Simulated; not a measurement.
Recipe of this trial structure of LiWO3: random cell by space group and Wyckoff sites (Amm2, No. 38). Lengths were set from tabulated atomic sizes, so they are only a guess.

```cif
data_structure
_symmetry_space_group_name_H-M 'Amm2'
_symmetry_Int_Tables_number 38
_cell_length_a 4.9298
_cell_length_b 3.7131
_cell_length_c 6.5294
_cell_angle_alpha 90.000
_cell_angle_beta 90.000
_cell_angle_gamma 90.000
_cell_volume 119.52
loop_
_atom_site_label
_atom_site_type_symbol
_atom_site_symmetry_multiplicity
_atom_site_Wyckoff_symbol
_atom_site_fract_x
_atom_site_fract_y
_atom_site_fract_z
_atom_site_occupancy
Li1 Li 2 a 0.00000 0.00000 0.33111 1
W1 W 2 b 0.50000 0.00000 0.45906 1
O1 O 4 e 0.50000 0.16817 0.19264 1
O2 O 2 a 0.00000 0.50000 0.13541 1
```

All numbers below come from DFT PBE, scalar-relativistic, plane waves, PAW. Cutoff 420 eV, Gaussian smearing, Γ-centred meshes. Cell and atoms relax first on a coarse mesh, the cell is then made exact in the group found at 0.06 to 0.08 Å, and last on a converged mesh; the steps can't lower the symmetry of their start. No spin polarisation.

A guess keeps its type if space group and coordination stay and the shape of the cell changes little (axis ratios within about 15 %, angles within 6°); the volume may change.

Task: Does this structure survive the relaxation?

Result: It doesn't keep its type. The symmetry stays Amm2 (No. 38). The volume per atom shrinks by 0.9 %, from 12.0 to 11.8 Å³. The shortest distance goes from 1.25 Å (O–O) to 1.93 Å (W–O). Counting neighbours within 15 % of an atom's shortest distance, the start has Li 3, O 1/3, W 4 and the end Li 1, O 2/3, W 6. In detail, at the end Li is surrounded by 1 O at 2.02 Å, 4 O at 2.44 Å, 2 O at 2.81 Å and 2 W at 2.85 Å; W is surrounded by 6 O at 1.93–1.96 Å and 2 Li at 2.85 Å; O on a site of symmetry m is surrounded by 2 W at 1.93–1.96 Å; 1 more site not described.

```xyz
5
Lattice="3.9077 0.0000 0.0000 0.0000 2.7031 2.8030 0.0000 -2.7031 2.8030" Properties=species:S:1:pos:R:3 pbc="T T T"
Li    0.0000    0.0000    0.9635
W     1.9538    0.0000    3.0353
O     1.9538    1.3257    1.5851
O     1.9538   -1.3257    1.5851
O     0.0000    0.0000    2.9827
```

The last run used an 8×8×8 mesh for its 5-atom cell and Gaussian smearing of 0.10 eV. These runs have no spin–orbit coupling, which can matter for W. An odd number of electrons in the primitive cell allows no gap without spin; a larger cell or a magnetic state could open one. The cell is a metal run without spin, though a test with spin on the coarse mesh kept 0.6 μB a cell, so a magnetic state probably lies lower. A later test with randomly moved atoms led to a structure 29 meV/atom lower, so this end is a saddle point or a shallow minimum. Another cell of the same search, in R3c, lies 43 meV/atom lower, so this cell isn't the stable form at this level.

In counts of neighbours, a slash parts the counts of unlike sites.

Timing: 5 of the runs behind this (inputs of 5 to 10 atoms; 1 unconverged or failed) lasted 4.3 to 58 s of wall time each (median 21 s), on one thread of Intel Xeon 6975P-C (Granite Rapids). For example: PBE single point (5 atoms), 4.3 s; PBE cell relaxation (3 runs, 5 to 10 atoms), 9.3 to 58 s each. Launch command: `dft run input.yaml --threads 1 --pin off --max-ram 2560MiB --backend cpu --events-out ev --progress --plain --runs-dir out`. This isn't a like-for-like benchmark. The hosts were shared, and the program was a development build.
